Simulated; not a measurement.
**BP, first-principles data**

BP:
```
CELL_PARAMETERS angstrom
      0.00000     2.15906     2.15906
      2.15906     0.00000     2.15906
      2.15906     2.15906     0.00000
ATOMIC_POSITIONS crystal
  P  0.00000 0.00000 0.00000
  B  0.50000 0.50000 0.50000
```

Space group Fm-3m (No. 225), rock salt; conventional cell a = 4.3181 Å, b = 4.3181 Å, c = 4.3181 Å, α = 90.00°, β = 90.00°, γ = 90.00°.

Method: DFT-r²SCAN with PAW potentials. Structure relaxed to zero pressure with the same functional. Other levels are named where they apply.

**Cell and energy**

```
Quantity                                                     Result
-----------------------------------------------------  ------------
Volume per atom                                            10.06 Å³
Density                                                  3.45 g/cm³
Formation energy from the elements (no fitted shifts)  0.72 eV/atom
```

**Electronic structure**

```
Quantity                                                                    Result
------------------------------------  --------------------------------------------
Electronic character                                             metallic (no gap)
Density of states at the Fermi level  0.34 states/eV per atom (mean over ±0.08 eV)
```

**Mechanics**

```
Item                                                                           Value
--------------------------------------------  --------------------------------------
Bulk modulus (Birch–Murnaghan fit)                                           162 GPa
Pressure derivative B′                                                           4.1
Elastic constants (relaxed ions, GPa)               C11 = 219, C12 = 132, C44 = 77.0
Mechanical stability                          stable (all eigenvalues of C positive)
Hill bulk and shear moduli                                          161 and 61.1 GPa
Young's modulus                                                              163 GPa
Poisson's ratio                                                                 0.33
Debye temperature from the elastic constants                                   651 K
```

A made-up cell: these elements were put on the sites of a structure type; neither database checked (COD, Materials Project) lists it. It is not the phase usual at ambient conditions (space group No. 216). The cell was relaxed with r²SCAN under the symmetry of its start; whether a distortion lowers the energy is not shown. As this level gives no gap, shear constants depend on the k-mesh and smearing (Fermi–Dirac, 0.1 eV here). The references are the lowest solids computed at this level, not always the standard phases.

Potentials: the later of the program's two PAW sets.
